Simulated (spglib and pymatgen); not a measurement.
```cif
data_Ca3F18Sn3
_chemical_formula_sum 'Ca3 Sn3 F18'
_space_group_name_H-M_alt 'R-3 :H'
_space_group_IT_number 148
_space_group_name_Hall '-R 3'
_cell_length_a 5.79822
_cell_length_b 5.79822
_cell_length_c 14.64921
_cell_angle_alpha 90.000
_cell_angle_beta 90.000
_cell_angle_gamma 120.000
loop_
_atom_site_label
_atom_site_type_symbol
_atom_site_symmetry_multiplicity
_atom_site_Wyckoff_symbol
_atom_site_fract_x
_atom_site_fract_y
_atom_site_fract_z
_atom_site_occupancy
Ca1 Ca 3 a 0.00000 0.00000 0.00000 1
Sn1 Sn 3 b 0.00000 0.00000 0.50000 1
F1 F 18 f 0.24989 0.35646 0.08880 1
```

**Question.** With the formal charges Ca +2, Sn +4, F -1, give the electrostatic site potentials and the Ewald energy per formula unit.

**Answer.** Ewald energy -132.52 eV per CaSnF6 (-12786 kJ/mol). Potentials: Ca (3a) -20.11 V, Sn (3b) -36.34 V, F (18f) 13.25 V (zero of potential: the cell average). This is the point-charge term alone, without repulsion, polarisation or covalency.

Coordinates from mp-4782 of the Materials Project (computed, not measured). Worked out with spglib and pymatgen to 0.01 Å.
